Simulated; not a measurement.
YAs:
```xyz
2
Lattice="0.0000 2.9125 2.9125 2.9125 0.0000 2.9125 2.9125 2.9125 0.0000" Properties=species:S:1:pos:R:3 pbc="T T T"
Y      0.0000     0.0000     0.0000
As     2.9125     2.9125     2.9125
```

Relaxed with r²SCAN. Special points in fractions of this cell's reciprocal vectors: Γ (0.000, 0.000, 0.000); X (0.500, 0.000, 0.500); U (0.625, 0.250, 0.625); K (0.375, 0.375, 0.750); L (0.500, 0.500, 0.500); W (0.500, 0.250, 0.750).

Problem. List the band energies nearest the Fermi level at these points for the unnamed program at the r²SCAN level (PAW).

Solution. In eV from the Fermi level; about four levels below and three above (degenerate sets whole), none deeper than 8.9 eV; points with the same levels are listed once.

```csv
k,below,above
Γ,–,0.33 0.33 0.33
X,-2.99 -0.92 -0.92 -0.23,3.32 4.67 4.75 4.75
U,-2.83 -2.80 -1.62,1.56 4.23 4.62
L,-4.47 -2.17 -2.17,3.99 3.99 4.09
W,-2.54 -2.54 -2.47,2.99 2.99 4.08
```

Space group Fm-3m (rock salt). The first step of the workflow began from a Materials Project structure, measured or hypothetical; the Crystallography Open Database files this formula in space group No. 225, but the cells were not matched. Whether it is the stable phase at ambient conditions was not checked. The r²SCAN relaxation kept the symmetry of its start; its stability against distortions is not shown here. No spin polarisation was allowed. Scalar-relativistic: spin–orbit coupling is off unless named, which matters more the heavier the elements.

Potentials: the later of the program's two PAW sets.
